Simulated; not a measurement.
Relaxed-ion elastic tensor of MgIn2O4 in space group I-4 (No. 82; In on 2b, In on 2d, Mg on 2a, O on 8g) in GPa (Voigt order), PBEsol in a plane-wave PAW code; density 4.69 g/cm³, 16.09 Å³ per atom.

```
64.9  68.6  63.0   0.0   0.0  -0.5
68.6  64.9  63.0   0.0   0.0   0.5
63.0  63.0   108   0.0   0.0   0.0
 0.0   0.0   0.0  33.3   0.0   0.0
 0.0   0.0   0.0   0.0  33.3   0.0
-0.5   0.5   0.0   0.0   0.0  45.0
```

Task: Is the crystal mechanically stable?

Result: No: the smallest eigenvalue of C is -3.7 GPa.

The cell is a constructed one: a structure type filled with these elements; neither database checked (COD, Materials Project) lists it. Its standing as an ambient phase is unchecked. The PBEsol relaxation kept the symmetry of its start. At this level the phase is mechanically unstable.

Potentials: the earlier of the program's two PAW sets. The files were generated under PBE; for other functionals the program regenerates the frozen cores, and for LDA and PBEsol the local potential too.
